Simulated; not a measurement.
An input:

Input:
```yaml
crystal:
  lattice:
    - [5.082024995, 0.0, 0.0]
    - [0.0, 5.082024995, 0.0]
    - [0.0, 0.0, 7.0959314689]
  atoms:
    - { symbol: Si, position: [0.7058608335, 0.7058608335, 0.5] }
    - { symbol: Si, position: [0.7941391665, 0.2058608335, 0.75] }
    - { symbol: Si, position: [0.2941391665, 0.2941391665, 0.0] }
    - { symbol: Si, position: [0.2058608335, 0.7941391665, 0.25] }
    - { symbol: O, position: [0.9059384864, 0.758928117, 0.3254528569] }
    - { symbol: O, position: [0.741071883, 0.4059384864, 0.5754528569] }
    - { symbol: O, position: [0.0940615136, 0.241071883, 0.8254528569] }
    - { symbol: O, position: [0.258928117, 0.5940615136, 0.0754528569] }
    - { symbol: O, position: [0.4059384864, 0.741071883, 0.4245471431] }
    - { symbol: O, position: [0.241071883, 0.0940615136, 0.1745471431] }
    - { symbol: O, position: [0.5940615136, 0.258928117, 0.9245471431] }
    - { symbol: O, position: [0.758928117, 0.9059384864, 0.6745471431] }
kpoints:
  mp_grid: { grid: [6, 6, 4] }
basis: { xc_grid: 2 }
hamiltonian:
  xc: pbe
  pseudopotentials: { paw: { folder: ./paw }, kind: paw }
scf:
  occupations: { method: gaussian, width: 0.01 }
relax:
  f_tol: 0.01
  max_steps: 60
  cell: { stress_tol: 0.015 }
output: { eigenvalues: true }
```

Question: How many symmetry operations and irreducible k-points will the run report?

Answer: 8 operations, 30 of 144 k-points.

Question: With a cutoff of 420 eV, how many plane waves at Γ?

Answer: 3583.

It took about 50 core-seconds (a rough figure) on shared server cores.

Space group P4_12_12. The cell was relaxed with PBE under the symmetry of its start.

Potentials: the earlier of the program's two PAW sets.

The program is a plane-wave DFT code.
